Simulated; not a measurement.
TiCdO3 in space group R-3 (No. 148; Ti on 6c, Cd on 6c, O on 18f) under volume change, PBEsol (plane waves, PAW), shape and atoms relaxed at each volume.

```csv
V (Å³/atom),E − E(relaxed) (meV/atom),P (GPa),gap on the k-mesh (eV)
10.640,56.0,18.24,3.22
10.991,23.7,11.37,3.17
11.342,5.6,5.29,3.11
11.693,0.0,0.01,3.03
12.044,5.0,-4.50,2.94
12.394,19.2,-8.30,2.79
12.745,40.9,-11.45,2.63
```

**Question.** What does a third-order Birch–Murnaghan fit give for V₀, B₀ and B′?

**Answer.** V₀ = 11.70 Å³/atom, B₀ = 160 GPa, B′ = 4.0.

**Question.** How does the gap respond to pressure near equilibrium?

**Answer.** It widens under compression, from 3.03 eV at the relaxed volume to 3.11 eV at 5.29 GPa, and narrows under tension, to 2.94 eV at -4.50 GPa (for the gap sampled on this mesh).

The workflow started from a Materials Project entry (that database holds measured and hypothetical structures alike); the Crystallography Open Database files this formula in space group No. 148, but the cells were not matched. Whether it is the stable phase at ambient conditions was not checked. The cell was relaxed with PBEsol under the symmetry of its start; whether a distortion lowers the energy is not shown. No spin polarisation was allowed. Spin–orbit coupling is left out wherever it is not named.

Potentials: the later of the program's two PAW sets.
